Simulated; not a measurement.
**Polymorphs of SmAl2Se**

The calculation used DFT PBE, scalar-relativistic, plane waves, PAW, and for the lanthanide a 4f-in-core norm-conserving potential. All cells share a 690 eV cutoff and Γ-centred k meshes spaced at most about 0.3 Å⁻¹ (about 0.25 or finer for metals, 2π included). No spin polarisation.

Formation energies are uncorrected and refer to the elements' standard structures at the same level.

These are static total energies at zero pressure. Larger cells and other orderings weren't all tried, so the list isn't exhaustive. For metals, differences of a few meV/atom aren't resolved. In P4/mmm at 21.7 Å³/atom, I4/mmm, P6/mmm at 33.0 Å³/atom, R-3m, P6/mmm at 27.2 Å³/atom and others an odd number of valence electrons (the lanthanide is held trivalent, its 4f shell in the core) allows no gap without spin; another valence of the lanthanide, a larger cell or a magnetic state could open one. The reference form of Se is held partly by dispersion forces, which this level lacks.

Invented guesses were relaxed alike, and ends that match in structure were merged. ΔE counts from the first row. Coordination counts Al or Sm atoms around Se (for each partner element, those within 1.25 times its shortest distance or 1.15 times the sum of covalent radii, where it is the nearest in units of that sum or under 1.3; a plus sign parts groups by distance over the sum of covalent radii; the shortest distance is added where it exceeds 1.18 times the sum of covalent radii). The ends were matched against large subsets of the Crystallography Open Database and the Materials Project, so a missing match doesn't prove that a structure is unreported.

```csv
#,reached from,type and space group,atoms,Å³/atom,coordination,ΔE (meV/atom),gap on mesh (eV),in databases
1,ScInPd2 type (P4/mmm),P4/mmm (No. 123),4,21.7,Se 2+8,0,0.00,no match
2,random cell,I4/mmm (No. 139),4,24.1,Se 2,122,0.00,no match
3,Na2LiN type (P6/mmm),P6/mmm (No. 191),4,33.0,Se 2,305,0.00,no match
4,LaAuO2 type (R-3m),R-3m (No. 166),4,29.4,Se 2+6,320,0.00,no match
5,Na2LiN type (P6/mmm),P6/mmm (No. 191),4,27.2,Se 2+6,324,0.00,no match
6,random cell,P-6m2 (No. 187),4,25.6,Se 6,335,0.00,no match
7,AgSbTe2 type (P4/mmm),P4/mmm (No. 123),4,26.8,Se 6 from 3.0 Å,517,0.00,no match
```

The lowest: Space group P4/mmm (No. 123), tetragonal, a = 3.682 Å, c = 6.389 Å. Sm is surrounded by 2 Se at 3.19 Å, 8 Al at 3.19 Å and 4 Sm at 3.68 Å; around Al lie 1 Al at 2.69 Å, 4 Se at 2.93 Å and 4 Sm at 3.19 Å; Se is surrounded by 8 Al at 2.93 Å, 2 Sm at 3.19 Å and 4 Se at 3.68 Å. Its energy over the elements is −0.30 eV/atom. A negative formation energy is needed for stability but isn't enough: competing phases decide. An observed structure of this formula, if there is one, may be missing.

```yaml
crystal:
  lattice:
    - [3.68178, 0.00000, 0.00000]
    - [0.00000, 3.68178, 0.00000]
    - [0.00000, 0.00000, 6.38873]
  atoms:
    - { symbol: Sm, position: [0.00000, 0.00000, 0.50000] }
    - { symbol: Al, position: [0.50000, 0.50000, 0.21018] }
    - { symbol: Al, position: [0.50000, 0.50000, 0.78982] }
    - { symbol: Se, position: [0.00000, 0.00000, 0.00000] }
```

The second: Space group I4/mmm (No. 139), tetragonal, a = 5.877 Å, c = 5.588 Å. Sm has 2 Se at 2.79 Å and 8 Al at 3.25 Å; Al has 2 Al at 2.79 Å, 4 Se at 3.25 Å and 4 Sm at 3.25 Å; Se is surrounded by 2 Sm at 2.79 Å and 8 Al at 3.25 Å. Counting Al or Sm atoms around Se, the first has Se 2+8 and the second has Se 2. Cells relaxed within their symmetry can be saddle points. Some structure types and database cells were kept out of the candidates from the start, so a known form may be missing.

The lanthanide is trivalent by construction, without f bands, f moments or other valences. The reference runs of the other elements, and any phases without the lanthanide, used 420 eV, which shifts energies against them by under 10 meV/atom. The lanthanide's reference is the lowest of its hcp, dhcp and fcc cells.
